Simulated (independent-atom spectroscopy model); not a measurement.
## Angle-resolved photoemission from 0.38 nm GaN on Si

Model calculation of the angle-resolved photoelectron peak ratio of a uniform film on a substrate, with effective attenuation lengths from TPP-2M inelastic mean free paths (nominal band gaps) corrected for elastic scattering by the single-scattering albedo, Dirac-Hartree-Slater cross sections, magic-angle geometry in the dipole approximation. Angles are from the surface normal. Film GaN (6.04 g/cm³) on Si (2.33 g/cm³), photon energy 1486.7 eV, peaks Ga 2p3/2 (film) and Si 2s (substrate).

Attenuation lengths: 0.714 nm for the film peak in the film, 2.02 nm for the substrate peak in the film and 2.75 nm in the substrate.

The ratio is R = R∞·[1 − exp(−d/(L_f cos θ))]/exp(−d/(L_s cos θ)), with L_f and L_s the first two lengths and R∞ = 5.028 the ratio of the bulk signals, which holds the third.

| emission angle (°) | film/substrate ratio |
| --- | --- |
| 0 | 2.51 |
| 10 | 2.54 |
| 20 | 2.66 |
| 30 | 2.87 |
| 40 | 3.22 |
| 45 | 3.47 |
| 50 | 3.80 |
| 55 | 4.22 |
